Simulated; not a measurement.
A starting guess for WN:

```xyz
2
Lattice="2.8900 0.0000 0.0000 -1.4450 2.5028 0.0000 0.0000 0.0000 2.8300" Properties=species:S:1:pos:R:3 pbc="T T T"
N      0.0000     0.0000     0.0000
W      0.0000     1.6685     1.4150
```

### Question
What pressure does the unnamed program at the LDA level (PAW) find here?

### Answer
-12.3 GPa.

### Question
Cell and atoms are relaxed under the start's symmetry. What changes?

### Answer
The volume shrinks by 3.4 % and the energy changes by -20 meV/atom; space group P-6m2. Structure at the end of this first relaxation, on a coarse k-mesh:
```xyz
2
Lattice="2.8210 0.0000 0.0000 -1.4105 2.4430 0.0000 0.0000 0.0000 2.8703" Properties=species:S:1:pos:R:3 pbc="T T T"
N      0.0000     0.0000     0.0000
W      0.0000     1.6287     1.4351
```

The workflow started from an entry of the Crystallography Open Database (COD), which files this formula under 2 space groups. Whether it is the stable phase at ambient conditions was not checked. Symmetry was held in the LDA relaxation; its stability against distortions is not shown here. The run is not spin-polarised. Scalar-relativistic: spin–orbit coupling is off unless named, which matters more the heavier the elements.

Potentials: the earlier of the program's two PAW sets. The files were generated under PBE; for other functionals the program regenerates the frozen cores, and for LDA and PBEsol the local potential too.
